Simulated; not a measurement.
The relaxed structure here is a generated cell of P: the first start was made by placing the elements on the sites of a structure type, and the end was not matched to a known phase here, so it may be hypothetical. Known forms of P include space group No. 64.

A relaxed structure of P. Space group I4/mmm (No. 139). Method: r2SCAN (plane waves to 500 eV, PAW, scalar-relativistic).

Space group I4/mmm (No. 139); a = b = 3.4813 Å, c = 4.9477 Å, α = β = γ = 90.00°

```
atom  site  symmetry       x       y       z
----  ----  --------  ------  ------  ------
P       4e       4mm  0.0000  0.0000  0.2724
```
(The calculation used a cell of 2 atoms; values per cell refer to that cell.)

- Volume per atom: 14.99 Å³
- Band gap: zero (metallic)
- Density of states at the Fermi level: about 0.31 states/eV/atom (0.05 eV Fermi–Dirac broadening, 19×19×19 k-mesh)
- Shortest distances: P–P 2.25 Å
- k-mesh: 19×19×19

Band energies at high-symmetry points (eV from the Fermi level; labels of this space group; no spin-orbit coupling), from −5 eV up to 1.4 eV:

```
point                      energies
-----  ----------------------------
Γ           -2.99 -2.51 -2.51 -2.04
X                              0.71
P                             -1.09
N      -2.92 -2.02 -1.20 -0.34 0.92
M                              1.19
S                       -4.97 -3.52
S0                      -4.97 -3.52
R                         0.19 0.37
```

No spin polarisation in the result.

The run could not lose the symmetry of its start, so the end can be a saddle point.

It was reached from a disturbed copy of a Pm-3m (No. 221) cell (simple cubic type), against which it lies -0.03 eV/atom.
